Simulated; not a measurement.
HfO2:
```cif
data_Hf4O8
_chemical_formula_sum 'Hf4 O8'
_space_group_name_H-M_alt 'Pnma'
_space_group_IT_number 62
_space_group_name_Hall '-P 2ac 2n'
_cell_length_a 5.52702
_cell_length_b 3.29377
_cell_length_c 6.45304
_cell_angle_alpha 90.000
_cell_angle_beta 90.000
_cell_angle_gamma 90.000
loop_
_space_group_symop_operation_xyz
  'x, y, z'
  '-x, -y, -z'
  '-x+1/2, -y, z+1/2'
  'x+1/2, y, -z+1/2'
  'x+1/2, -y+1/2, -z+1/2'
  '-x+1/2, y+1/2, z+1/2'
  '-x, y+1/2, -z'
  'x, -y+1/2, z'
loop_
_atom_site_label
_atom_site_type_symbol
_atom_site_symmetry_multiplicity
_atom_site_Wyckoff_symbol
_atom_site_fract_x
_atom_site_fract_y
_atom_site_fract_z
_atom_site_occupancy
Hf1 Hf 4 c 0.25318 0.25000 0.38870 1
O1 O 4 c 0.02361 0.25000 0.66056 1
O2 O 4 c 0.14035 0.25000 0.07456 1
```

This is the PBEsol-relaxed structure.

Question: All from DFT-PBEsol with PAW potentials, unless another level is named. Give the hole effective mass.

Answer: 0.46, 1.4, 3.2 mₑ (principal values).

Question: Give the electron effective mass.

Answer: 0.59, 0.68, 2.2 mₑ (principal values).

Question: Next, the band gap?

Answer: 3.29 eV (direct).

Question: And the formation energy from the elements (no fitted shifts)?

Answer: -3.43 eV/atom.

The workflow started from a Materials Project entry (that database holds measured and hypothetical structures alike); the Crystallography Open Database copy checked does not list it. It is not the phase usual at ambient conditions (space group No. 14, 29). The cell was relaxed with PBEsol under the symmetry of its start; its stability against distortions is not shown here. The run is not spin-polarised. The references are the lowest solids computed at this level, not always the standard phases (solids in place of the gases). Scalar-relativistic: spin–orbit coupling is off unless named, which matters more the heavier the elements.

Potentials: the later of the program's two PAW sets.
